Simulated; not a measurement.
A starting guess for EuO:

```xyz
2
Lattice="0.0000 2.5720 2.5720 2.5720 0.0000 2.5720 2.5720 2.5720 0.0000" Properties=species:S:1:pos:R:3 pbc="T T T"
Eu     0.0000     0.0000     0.0000
O      2.5720     2.5720     2.5720
```
Starting moments (μB, in the order of the atoms Eu O): 7.0 0.0.

Task: What pressure does DFT-PBE with PAW potentials find here?

Result: -4.1 GPa.

Task: Cell and atoms are relaxed under the start's symmetry. What changes?

Result: The volume shrinks by 4.6 % and the energy changes by -10 meV/atom; space group Fm-3m. Structure at the end of this first relaxation, on a coarse k-mesh:
```xyz
2
Lattice="0.0000 2.5318 2.5318 2.5318 0.0000 2.5318 2.5318 2.5318 0.0000" Properties=species:S:1:pos:R:3 pbc="T T T"
Eu     0.0000     0.0000     0.0000
O      2.5318     2.5318     2.5318
```

The cell was relaxed with PBE under the symmetry of its start. The runs shown start from the moments given; the last run of the workflow is ferromagnetic, chosen from 3 collinear starts compared on coarse meshes (ties went to the first, and starts can fall back to one state), not a proven ground state. Textbook magnetic order: ferromagnetic. Caveat: open 4f shells can settle in a state that is not the lowest. No Hubbard U is applied, and the run comes out metallic, whereas real EuO is a semiconductor; the pressure and the shrinkage belong to this metallic state. Scalar-relativistic: spin–orbit coupling is off unless named, which matters more the heavier the elements.

Potentials: the later of the program's two PAW sets.
